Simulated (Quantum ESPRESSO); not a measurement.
Field gradients of Na$_{3}$PS$_{4}$ from a PBE PAW density (pw.x of a modified build of Quantum ESPRESSO, JTH datasets) with the all-electron reconstruction of Petrilli and co-workers, 30 Ha, k-mesh 5×5×5 through Γ:

```
Na3PS4
1.0
   -3.47334     3.47334     3.47334
    3.47334    -3.47334     3.47334
    3.47334     3.47334    -3.47334
Na P S
3 1 4
Cartesian
  3.47334   0.00000   0.00000
  0.00000   3.47334   0.00000
  0.00000   0.00000   3.47334
  0.00000   0.00000   0.00000
 -1.18677   1.18677   1.18677
  1.18677   1.18677  -1.18677
  1.18677  -1.18677   1.18677
  2.28657   2.28657   2.28657
```
The geometry is a computed Materials Project entry, not a measured one. It is Na3PS4 in I-43m; whether this form has been observed was not checked. Stability against distortions was not tested. Forces on the atoms reach 0.16 eV/Å at this level.

Vzz is the sum of three terms, each taken along its main axis: the smooth valence density, the ions (nucleus and frozen core) with the augmentation charges of all other spheres, and the all-electron minus smooth density in the atom's own sphere. The split hangs on the datasets.  Cores are frozen. Against all-electron runs on small test molecules, this scheme's |Vzz| missed by −3 % on S. Na had no test against all-electron runs.

```
site                  smooth valence density  ions and other spheres  own sphere  Vzz (a.u.)
--------------------  ----------------------  ----------------------  ----------  ----------
Na (atoms 1, 2, 3)                    -0.118                   0.109           ?           ?
S (atoms 5, 6, 7, 8)                  -0.015                   0.163           ?           ?
```

Problem. Complete the blanks.

Solution. 
- Na (atoms 1, 2, 3), own sphere: -0.108
- Na (atoms 1, 2, 3), Vzz (a.u.): -0.117
- S (atoms 5, 6, 7, 8), own sphere: 1.776
- S (atoms 5, 6, 7, 8), Vzz (a.u.): 1.924
